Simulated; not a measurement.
Task: NaYS2 in space group R-3m (No. 166; Y on 3b, Na on 3a, S on 6c) is relaxed with the unnamed program at the PBE level (PAW). What lattice parameters of the conventional cell result?

Result: a = 3.985 Å, c = 20.045 Å.

Task: Give the free coordinates with the occupied sites.

Result: In one choice of origin and axes:

```json
[
 {"atom": "Y", "site": "3b", "symmetry": "-3m", "x": "0.0000", "y": "0.0000", "z": "0.5000"},
 {"atom": "Na", "site": "3a", "symmetry": "-3m", "x": "0.0000", "y": "0.0000", "z": "0.0000"},
 {"atom": "S", "site": "6c", "symmetry": "3m", "x": "0.0000", "y": "0.0000", "z": "0.2421"}
]
```

Task: Is it a metal or does it have a gap at this level?

Result: A gap of 2.32 eV, indirect.

The measured cell (COD 2019542, doi:10.1107/S2053229614009607; 302 K, pressure taken as ambient) has 22.49 Å³ per atom; the computed volume differs by 2.1 %, which includes thermal expansion and zero-point motion.

The workflow started from an entry of the Crystallography Open Database (COD, 302 K). Whether it is the stable phase at ambient conditions was not checked. The PBE relaxation kept the symmetry of its start; whether a distortion lowers the energy is not shown. No spin polarisation was allowed. Scalar-relativistic: spin–orbit coupling is off unless named, which matters more the heavier the elements.

Potentials: the later of the program's two PAW sets.
